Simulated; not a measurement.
## CeO2, first-principles data

CeO2:
```yaml
crystal:
  lattice:
    - [5.02549, 0.00000, 0.00000]
    - [0.00000, 5.02549, 0.00000]
    - [0.00000, 0.00000, 3.59172]
  atoms:
    - { symbol: Ce, position: [0.50000, 0.50000, 0.50000] }
    - { symbol: Ce, position: [0.00000, 0.00000, 0.00000] }
    - { symbol: O, position: [0.81294, 0.18706, 0.50000] }
    - { symbol: O, position: [0.18706, 0.81294, 0.50000] }
    - { symbol: O, position: [0.31294, 0.31294, 0.00000] }
    - { symbol: O, position: [0.68706, 0.68706, 0.00000] }
```

Space group P4_2/mnm (No. 136), rutile; conventional cell a = 5.0255 Å, b = 5.0255 Å, c = 3.5917 Å, α = 90.00°, β = 90.00°, γ = 90.00°.

Method: the unnamed program at the LDA level (PAW). Geometry: relaxed at this level of theory. Other levels are named where they apply.

### Cell and energy

- Volume per atom: 15.12 Å³
- Density: 6.30 g/cm³
- Formation energy from the elements (no fitted shifts): -3.36 eV/atom

### Electronic structure

- Band gap: 2.21 eV (indirect)
- Valence-band maximum: at Γ
- Conduction-band minimum: at M
- Smallest direct gap on the standard path: 2.32 eV
- Weight of the conduction-edge state by species (Voronoi cells): Ce 95 %, O 5 %
- Hole effective mass: 1.1 along z (mₑ)
- Weight of the valence-edge state by species (Voronoi cells): O 99 %

### Mechanics

- Bulk modulus (Birch–Murnaghan fit): 140 GPa
- Pressure derivative B′: 4.7

### Dielectric response

* **Electronic dielectric constant ε∞ (DFPT)**: 5.97 (xx = yy), 6.97 (zz)
* **Static dielectric constant ε0 (ions relaxed, cell fixed)**: 23.8 (xx = yy), 24.5 (zz)
* **Born charges (a third of the trace)**: Ce +5.66, O -2.83 e

### Phonons

- Highest zone-centre frequency (without LO–TO term) = 654 cm⁻¹
- Zone-centre stability = no imaginary mode at Γ
- Dynamical stability on the path = uncertain: frequencies interpolated from a coarse 2 × 2 × 3 q-mesh reach 22i cm⁻¹, small enough to be an artefact of the interpolation

The first step of the workflow began from a Materials Project structure, measured or hypothetical; the Crystallography Open Database copy checked does not list it. It is not the phase usual at ambient conditions (space group No. 225). Symmetry was held in the LDA relaxation. The run is not spin-polarised. The 4f shell is in the valence. No Hubbard U is applied. The references are the lowest solids computed at this level, not always the standard phases (solids in place of the gases). Spin–orbit coupling is left out wherever it is not named.

Potentials: the later of the program's two PAW sets.
